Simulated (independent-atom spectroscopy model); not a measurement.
## Ion backscattering of Ba₂Sr₂Y₂Cu₆O₁₃

Material: Ba₂Sr₂Y₂Cu₆O₁₃, density 5.743 g/cm³ (from a DFT-relaxed cell). Calculated for a thin film: kinematic factor at the mean atomic weight, Rutherford cross section in the laboratory frame with L'Ecuyer screening, area = atoms × cross section. Energy loss, isotope splitting and nuclear resonances are left out, resolution is ideal, and atoms about as light as the ion give no peak.

Conditions: 0.2 MeV ¹H ions, scattering angle 165°.

```
energy (keV)  assignment  relative intensity  kinematic factor  cross section (b/sr)
       156.1           O                13.8            0.7805                  2.12
       187.9          Cu                83.0            0.9396                  27.6
       191.2          Sr                47.1            0.9558                  46.9
       191.3           Y                49.5            0.9564                  49.3
       194.3          Ba               100.0            0.9716                  99.6
```
